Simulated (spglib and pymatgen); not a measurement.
Space group P6₃mc (No. 186); a = 4.5902 Å, b = 4.5902 Å, c = 7.4378 Å, α = 90.00°, β = 90.00°, γ = 120.00°

```
atom  site  symmetry       x       y       z
----  ----  --------  ------  ------  ------
Mg      2b       3m.  0.6667  0.3333  0.4960
Te      2b       3m.  0.3333  0.6667  0.3740
```

Q: Expand the sites to the full conventional cell.

A: 4 atoms, in fractional coordinates:

| atom | x | y | z |
|---|---|---|---|
| Mg | 0.3333 | 0.6667 | 0.9960 |
| Mg | 0.6667 | 0.3333 | 0.4960 |
| Te | 0.3333 | 0.6667 | 0.3740 |
| Te | 0.6667 | 0.3333 | 0.8740 |

Structure: Materials Project mp-1039, relaxed with DFT. Analysis: spglib and pymatgen, 0.01 Å.
